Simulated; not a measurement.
Relaxed candidate structures of LiNbO3:

A. Pnma (No. 62), oP20, AFLOW prototype AB3C_oP20_62_c_cd_a (as in CaTiO3); a = 5.3957 Å, b = 7.5176 Å, c = 5.1664 Å, α = β = γ = 90.00°; Li 4c (0.010, 0.750, 0.499); Nb 4a (0.000, 0.000, 0.000); O 4c (0.034, 0.250, 0.117); O 8d (0.190, 0.060, 0.684); non-magnetic

B. R-3, hexagonal axes (No. 148), hR10; a = 5.195 Å, b = 5.195 Å, c = 14.179 Å, α = 90.00°, β = 90.00°, γ = 120.00°; Li 6c (0.000, 0.000, 0.357); Nb 6c (0.000, 0.000, 0.144); O 18f (0.317, 0.029, 0.245); non-magnetic

C. P-6m2 (No. 187), hP10; a = 3.4328 Å, b = 3.4328 Å, c = 12.1520 Å, α = 90.00°, β = 90.00°, γ = 120.00°; Li 1a (0.000, 0.000, 0.000); Li 1d (0.333, 0.667, 0.500); Nb 2g (0.000, 0.000, 0.290); O 2i (0.667, 0.333, 0.385); O 2g (0.000, 0.000, 0.144); O 2h (0.333, 0.667, 0.278); non-magnetic

Problem. Rank these by energy per atom (lowest first), as PBEsol (plane waves to 420 eV, PAW, scalar-relativistic) gives it.

Solution. B (reference), A (+0.007 eV/atom), C (+0.368 eV/atom)

Problem. Give each candidate's band gap.

Solution. No candidate is metallic. A: 2.59 eV (no spin-orbit coupling); B: 3.98 eV (no spin-orbit coupling); C: 2.49 eV (no spin-orbit coupling).

The lowest structure calculated, R3c, hR10, AFLOW prototype ABC3_hR10_161_a_a_b (as in LiNbO3), non-magnetic, is not among these; it lies 0.02 eV/atom below the lowest of them. 2 runs with a doubtful electronic state, a coarser numerical grid, an end not at rest or a source that can't be used are left out. Each run could gain symmetry but not lose that of its start, so entries can be saddle points. From databases, or of a type measured for this composition: B (R-3), and the R3c structure, which is the known ferroelectric phase of LiNbO3; A and C are generated cells (placed on structure types, drawn at random, substituted or restacked) that were not matched to a known phase here. Each structure is listed in the lowest spin state found for it. Energies are at zero temperature and pressure, without zero-point motion. The runs use different k-meshes, so differences are rounded accordingly. No spin polarisation in the result. Gaps of cells over 8 atoms come from the SCF mesh and high-symmetry points alone.
